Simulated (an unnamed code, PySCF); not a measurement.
A molecule has these computed properties:

mean static polarisability (CAM-B3LYP/def2-TZVPD, PySCF; gas phase, geometry B3LYP-D3(BJ)/def2-TZVP): 29.5 bohr³
dipole moment (PBE/def2-TZVPD, PySCF; gas phase, geometry B3LYP-D3(BJ)/def2-TZVP): 2.24 D
orbital gap (PBE/def2-TZVPD, PySCF; gas phase, geometry B3LYP-D3(BJ)/def2-TZVP): 5.11 eV
atomisation energy (CCSD(T)/CBS(cc-pVQZ,cc-pV5Z) + [CCSDT(Q) - CCSD(T)]/cc-pVQZ + [CCSDTQ - CCSDT(Q)]/cc-pVDZ, the unnamed code; electronic, to ground-state atoms. No spin-orbit coupling): 252.4 kcal/mol
mean static polarisability (PBE/def2-TZVPD, PySCF; gas phase, geometry B3LYP-D3(BJ)/def2-TZVP): 31.4 bohr³
orbital gap (CAM-B3LYP/def2-TZVPD, PySCF; gas phase, geometry B3LYP-D3(BJ)/def2-TZVP): 9.62 eV
highest occupied level (PBE/def2-TZVPD, PySCF; gas phase, geometry B3LYP-D3(BJ)/def2-TZVP): -7.60 eV
highest occupied level (CAM-B3LYP/def2-TZVPD, PySCF; gas phase, geometry B3LYP-D3(BJ)/def2-TZVP): -10.45 eV
dipole moment (CAM-B3LYP/def2-TZVPD, PySCF; gas phase, geometry B3LYP-D3(BJ)/def2-TZVP): 2.45 D

### Question
Which substance is it?
A. GaI2+ (SMILES [I][Ga+][I])
B. BeF2 (SMILES [F][Be][F])
C. H2FGa (SMILES [F][GaH2])
D. CHF (SMILES [CH]F)

### Answer
C, H2FGa (SMILES [F][GaH2]). The others differ: BeF2 (SMILES [F][Be][F]) has dipole moment 0.00 D (PBE/def2-TZVPD, PySCF; gas phase, geometry r2SCAN-D4/def2-TZVP) and mean static polarisability 15.1 bohr³ (PBE/def2-TZVPD, PySCF; gas phase, geometry r2SCAN-D4/def2-TZVP); CHF (SMILES [CH]F) has orbital gap 1.59 eV (PBE/def2-TZVPD, PySCF; gas phase, geometry B3LYP-D3(BJ)/def2-TZVPD) and mean static polarisability 17.3 bohr³ (PBE/def2-TZVPD, PySCF; gas phase, geometry B3LYP-D3(BJ)/def2-TZVPD); GaI2+ (SMILES [I][Ga+][I]) has mean static polarisability 90.0 bohr³ (CAM-B3LYP/def2-TZVPD, PySCF; gas phase, geometry r2SCAN-D4/def2-SVP) and mean static polarisability 93.8 bohr³ (PBE/def2-TZVPD, PySCF; gas phase, geometry r2SCAN-D4/def2-SVP).
